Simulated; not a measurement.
Crystals of one structure type (CsCl type) and one family of elements, relaxed and computed with an electronic-structure code at the r²SCAN level (PAW).

```csv
crystal,V (Å³/atom),gap (eV)
RbCl,30.41,5.76
CsCl,35.49,5.91
CsBr,40.41,?
CsI,49.01,4.51
```

Problem. Fit a straight line to E_g against V and predict the withheld value.

Solution. Least squares on the 3 shown rows: E_g = -0.075 × V + (8.266), with a scatter of 0.22. For CsBr this gives 5.24. The run itself gave 5.19, within the scatter.

Not the usual ambient phase: RbCl, CsCl type. All cells were relaxed under the symmetry of their starts (and spin orders); stability against distortions was not tested throughout. Scalar-relativistic: spin–orbit coupling is off unless named, which matters more the heavier the elements.

Potentials: the later of the program's two PAW sets.
